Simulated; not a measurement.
A: La₂O₃ (A-La2O3 type, space group P-3m1), a = b = 3.935 Å, c = 6.126 Å, α = β = 90.00°, γ = 120.00°
B: AlN (wurtzite), a = b = 3.1067 Å, c = 4.9785 Å, α = β = 90.00°, γ = 120.00°
C: SbSI (space group Pnma), a = 8.884 Å, b = 4.110 Å, c = 10.494 Å, α = 90.00°, β = 90.00°, γ = 90.00°

Scan: energy against volume (even scaling of the relaxed cell, symmetry kept). One method and one kind of scan serve all of them; meshes and ranges differ. All were relaxed with their symmetry unable to fall. La2O3 is run without spin polarisation. Spin-orbit coupling is left out.

Question: Put the candidates in order of bulk modulus at fixed cell shape (fitted), lowest first, for r2SCAN (plane waves to 500 eV, PAW, scalar-relativistic).

Answer: C (15.7 GPa), A (128 GPa), B (211 GPa)

(A scan under strain: stresses follow from slopes of the energy per volume, elastic moduli from its curvatures.)
